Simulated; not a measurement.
**From formation energies to a reaction energy: InBiO**

The calculation used an electronic-structure code, DFT PBE, scalar-relativistic, plane waves, PAW. Settings: cutoff 420 eV, Γ-centred meshes spaced at most about 0.3 Å⁻¹, and about 0.25 Å⁻¹ or finer for metals (2π included), Gaussian smearing. No spin polarisation.

The zero of energy is the elements' standard structures at the same level (O₂ as a molecule); no fitted shifts are applied.

All energies are static (0 K, no zero-point motion). Spin–orbit coupling, which can matter for Bi, is left out.

A trial structure of InBiO (reached from: random cell; relaxed: space group P4/mmm (No. 123), a = 3.532 Å, c = 5.124 Å) has a formation energy of -0.429 eV/atom. At its composition the lowest mixture among the elements and 17 reference phases computed alike (others may be missing) consists of these:

| phase | source | ΔE_f (eV/atom) |
| --- | --- | --- |
| Bi (solid) | element | -0.002 |
| InBi (P4/nmm) | Materials Project | -0.006 |
| In2O3 (Ia-3) | Materials Project | -1.556 |

The lowest database cell of Bi (-0.002) lies slightly below the reference, hence the non-zero entry.

Problem. Write the balanced decomposition and find its energy per atom, per formula unit and per mole of formula units.

Solution. Balancing In, Bi and O gives 3 InBiO → 2 Bi + InBi + In2O3. The left side holds 9 atoms, and the products take 2/9 (Bi), 2/9 (InBi) and 5/9 (In2O3) of them. The mixture therefore lies at 2/9 × (-0.002) + 2/9 × (-0.006) + 5/9 × (-1.556) = -0.866 eV/atom. The reaction energy is -0.866 − (-0.429) = -0.437 eV/atom. Times 3 atoms that is -1.311 eV per InBiO, and times 96.485 it is -126 kJ per mole of InBiO. Decomposition is downhill, so the trial structure is unstable against this mixture.
